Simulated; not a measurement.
# Ba2Hg under strain

These are results of an electronic-structure code, DFT PBEsol, scalar-relativistic, plane waves, PAW, not measurements. Run with 420 eV cutoff, 8×8×4 k-mesh, Gaussian smearing of 0.10 eV, no spin polarisation.

Starting point, cell and atoms relaxed:

```xyz
6
Lattice="4.1464 0.0000 0.0000 0.0000 4.1464 0.0000 0.0000 0.0000 14.8172" Properties=species:S:1:pos:R:3 pbc="T T T"
Ba    0.0000    0.0000    5.4974
Ba    2.0732    2.0732    1.9112
Ba    2.0732    2.0732   12.9060
Ba    0.0000    0.0000    9.3198
Hg    0.0000    0.0000    0.0000
Hg    2.0732    2.0732    7.4086
```

Deformation: biaxial strain in the a-b plane, with the length and tilt of c and the atoms relaxed, all within the symmetry that the strain leaves. Energies are extrapolated to zero smearing.

Spin–orbit coupling is left out, which can shift energies with elements as heavy as these.

| strain (%) | ΔE (meV/atom) | a (Å) | b (Å) | c (Å) |
| --- | --- | --- | --- | --- |
| -6.0 | 35.6 | 3.898 | 3.898 | 15.665 |
| -4.0 | 15.0 | 3.981 | 3.981 | 15.387 |
| -2.0 | 3.3 | 4.063 | 4.063 | 15.085 |
| +0.0 | 0.0 | 4.146 | 4.146 | 14.817 |
| +2.0 | 5.1 | 4.229 | 4.229 | 14.569 |
| +4.0 | 18.4 | 4.312 | 4.312 | 14.360 |
| +6.0 | 38.8 | 4.395 | 4.395 | 14.164 |

(1) What stiffness (1/V) d²E/dε² at zero strain does a cubic fit over all points give?

(2) How does the free axis c answer a small strain?

Results:

(1) A cubic fit gives (1/V) d²E/dε² = 78 GPa at zero strain (twice the biaxial modulus).

(2) Between the innermost points its strain is -0.87 times the applied one.

Wall times with 6 atoms in the input, where recorded: PBEsol single point, 28 s; PBEsol cell relaxation (6 runs), 2.4 to 3 min each. They ran on one thread of Arm Neoverse V1. Launch command: `dft run input.yaml --threads 1 --pin off --max-ram 2560MiB --backend cpu --events-out ev --progress --plain --runs-dir out`. Each time covers all that its run computed. The hosts were shared with other jobs. The program was a development build.
